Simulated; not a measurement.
The relaxed structure here is a generated cell of CoSn3: the first start was made by placing the elements on the sites of a structure type, and the end was not matched to a known phase here, so it may be hypothetical.

One stationary structure of CoSn3. The numbers are results of PBEsol (plane waves to 420 eV, PAW, scalar-relativistic), not measurements.

```xyz
4
Lattice="4.3989 0.0000 0.0000 0.0000 4.3989 0.0000 0.0000 0.0000 4.3989" Properties=species:S:1:pos:R:3 pbc="T T T"
Sn     0.0000     2.1995     2.1995
Sn     2.1995     2.1995     0.0000
Sn     2.1995     0.0000     2.1995
Co     0.0000     0.0000     0.0000
```

**Question.** Determine the symmetry and give the standard cell with its independent sites.

**Answer.** Space group Pm-3m (No. 221); a = b = c = 4.399 Å, α = β = γ = 90.00°

| atom | site | symmetry | x | y | z |
|---|---|---|---|---|---|
| Sn | 3c | 4/mm.m | 0.0000 | 0.5000 | 0.5000 |
| Co | 1a | m-3m | 0.0000 | 0.0000 | 0.0000 |

This is the Cu3Au type.

**Question.** Give the shortest distances between elements (the closest pairs, up to four, under 3.6 Å).

**Answer.** Sn–Sn 3.11 Å; Co–Sn 3.11 Å.

```json
{
 "volume_per_atom": "21.28 Å³",
 "density": "8.10 g/cm³",
 "band_gap": "no gap (metallic)",
 "Density of states at the Fermi level": "about 1.1 states/eV/atom (0.05 eV Fermi–Dirac broadening, 11×11×11 k-mesh)",
 "magnetic_moment": "net 0.31 μB/atom, ferromagnetic"
}
```

Spin state reached: ferromagnetic (net 0.31 μB/atom), from parallel starting moments; other spin orders were not run from this start.

The run could not lose the symmetry of its start, so the end can be a saddle point.

All atoms sit on sites fixed by symmetry, so only the cell could relax.
